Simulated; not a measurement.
NdSe:
```yaml
crystal:
  lattice:
    - [0.00000, 3.05356, 3.05356]
    - [3.05356, 0.00000, 3.05356]
    - [3.05356, 3.05356, 0.00000]
  atoms:
    - { symbol: Nd, position: [0.00000, 0.00000, 0.00000] }
    - { symbol: Se, position: [0.50000, 0.50000, 0.50000] }
```

Relaxed with r²SCAN. The run started spin-polarised and ended ferromagnetic.

Task: Which orbitals make up the states near the Fermi level in r²SCAN in a plane-wave PAW code?

Result: Within 0.5 eV of the Fermi level: Nd 4f 80 %, Nd 5d 17 %. Projections are on Löwdin-orthogonalised atomic valence shells; empty p or d shells of many metals are not among them.

Task: Tabulate the density of states.

Result: States/eV per cell of 2 atoms, in 0.25 eV bins, energy from the Fermi level.

```csv
E (eV),total,Nd 4f,Se 4p,Nd 5d
-7.85,0.00,0.00,0.00,0.00
-7.60,0.00,0.00,0.00,0.00
-7.35,0.00,0.00,0.00,0.00
-7.10,0.00,0.00,0.00,0.00
-6.85,0.00,0.00,0.00,0.00
-6.60,0.00,0.00,0.00,0.00
-6.35,0.00,0.00,0.00,0.00
-6.10,0.00,0.00,0.00,0.00
-5.85,0.04,0.00,0.02,0.01
-5.60,0.35,0.00,0.21,0.09
-5.35,1.07,0.01,0.67,0.24
-5.10,1.91,0.02,1.25,0.37
-4.85,2.00,0.02,1.38,0.32
-4.60,1.35,0.02,0.98,0.19
-4.35,3.22,0.03,2.36,0.72
-4.10,6.01,0.08,4.52,1.25
-3.85,3.80,0.10,2.93,0.67
-3.60,2.67,0.11,2.15,0.35
-3.35,1.32,0.07,1.10,0.12
-3.10,0.25,0.02,0.22,0.01
-2.85,0.00,0.00,0.00,0.00
-2.60,0.00,0.00,0.00,0.00
-2.35,0.00,0.00,0.00,0.00
-2.10,0.00,0.00,0.00,0.00
-1.85,0.00,0.00,0.00,0.00
-1.60,0.00,0.00,0.00,0.00
-1.35,0.01,0.00,0.00,0.01
-1.10,0.13,0.02,0.00,0.11
-0.85,0.48,0.24,0.01,0.24
-0.60,10.54,10.08,0.04,0.39
-0.35,1.58,1.27,0.05,0.25
-0.10,3.44,2.92,0.03,0.47
0.15,1.28,0.78,0.07,0.41
0.40,0.85,0.21,0.06,0.55
0.65,0.99,0.16,0.07,0.71
0.90,1.14,0.17,0.08,0.82
1.15,1.36,0.23,0.09,0.94
1.40,1.44,0.30,0.07,0.92
1.65,1.81,0.53,0.07,1.03
1.90,3.43,1.95,0.07,1.16
2.15,6.50,5.22,0.06,0.96
```

Space group Fm-3m (rock salt). The workflow started from a Materials Project entry (that database holds measured and hypothetical structures alike); the Crystallography Open Database files this formula in space group No. 225, but the cells were not matched. Its standing as an ambient phase is unchecked. The cell keeps a stress of up to 0.2 GPa, shear included: the electronic state reached has lower symmetry than the cubic lattice. Symmetry was held in the r²SCAN relaxation; its stability against distortions is not shown here. Magnetic state: ferromagnetic, the only order run, not a proven ground state. The cell computed holds one magnetic atom, so no antiferromagnetic order was within reach. The 4f shell is in the valence, and the state reached may lie above the lowest one. Other orbital occupations within this spin state were not tried. No Hubbard U is applied. The compound may be a true metal, but semilocal functionals without U, or a wrong spin order, can also close a gap. Spin–orbit coupling is left out wherever it is not named.

Potentials: the later of the program's two PAW sets.
